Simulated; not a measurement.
A starting guess for LuAlN2:

```yaml
crystal:
  lattice:
    - [5.73882, 0.00000, 0.00000]
    - [0.00000, 7.03672, 0.00000]
    - [0.00000, 0.00000, 5.42872]
  atoms:
    - { symbol: Lu, position: [0.58377, 0.87289, 0.97395] }
    - { symbol: Lu, position: [0.41623, 0.12711, 0.47395] }
    - { symbol: Lu, position: [0.91623, 0.37289, 0.47395] }
    - { symbol: Lu, position: [0.08377, 0.62711, 0.97395] }
    - { symbol: Al, position: [0.07950, 0.12368, 0.97484] }
    - { symbol: Al, position: [0.92050, 0.87632, 0.47484] }
    - { symbol: Al, position: [0.42050, 0.62368, 0.47484] }
    - { symbol: Al, position: [0.57950, 0.37632, 0.97484] }
    - { symbol: N, position: [0.59574, 0.84940, 0.47324] }
    - { symbol: N, position: [0.40426, 0.15060, 0.97324] }
    - { symbol: N, position: [0.90426, 0.34940, 0.97324] }
    - { symbol: N, position: [0.09574, 0.65060, 0.47324] }
    - { symbol: N, position: [0.55110, 0.40572, 0.32399] }
    - { symbol: N, position: [0.44890, 0.59428, 0.82399] }
    - { symbol: N, position: [0.94890, 0.90572, 0.82399] }
    - { symbol: N, position: [0.05110, 0.09428, 0.32399] }
```

**Question.** What pressure and largest force component does DFT-r²SCAN with PAW potentials find here?

**Answer.** -5.2 GPa and 2.61 eV/Å.

**Question.** Cell and atoms are relaxed under the start's symmetry. What changes?

**Answer.** The volume shrinks by 4.3 % and the energy changes by -231 meV/atom; space group Pna2_1. Structure at the end of this relaxation, on a 4×4×5 k-mesh:
```yaml
crystal:
  lattice:
    - [5.86911, 0.00000, 0.00000]
    - [0.00000, 6.90255, 0.00000]
    - [0.00000, 0.00000, 5.17688]
  atoms:
    - { symbol: Lu, position: [0.59917, 0.87735, 0.97879] }
    - { symbol: Lu, position: [0.40083, 0.12265, 0.47879] }
    - { symbol: Lu, position: [0.90083, 0.37735, 0.47879] }
    - { symbol: Lu, position: [0.09917, 0.62265, 0.97879] }
    - { symbol: Al, position: [0.07255, 0.12628, 0.99607] }
    - { symbol: Al, position: [0.92745, 0.87372, 0.49607] }
    - { symbol: Al, position: [0.42745, 0.62628, 0.49607] }
    - { symbol: Al, position: [0.57255, 0.37372, 0.99607] }
    - { symbol: N, position: [0.60622, 0.85264, 0.41286] }
    - { symbol: N, position: [0.39378, 0.14736, 0.91286] }
    - { symbol: N, position: [0.89378, 0.35264, 0.91286] }
    - { symbol: N, position: [0.10622, 0.64736, 0.41286] }
    - { symbol: N, position: [0.54921, 0.39686, 0.35830] }
    - { symbol: N, position: [0.45079, 0.60314, 0.85830] }
    - { symbol: N, position: [0.95079, 0.89686, 0.85830] }
    - { symbol: N, position: [0.04921, 0.10314, 0.35830] }
```

The start of the workflow was typed in or built on a structure type; neither database checked (COD, Materials Project) lists it. Whether it is the stable phase at ambient conditions was not checked. Symmetry was held in the r²SCAN relaxation; whether a distortion lowers the energy is not shown. Spin–orbit coupling is left out wherever it is not named.

Potentials: the earlier of the program's two PAW sets. The files were generated under PBE; for other functionals the program regenerates the frozen cores, and for LDA and PBEsol the local potential too.
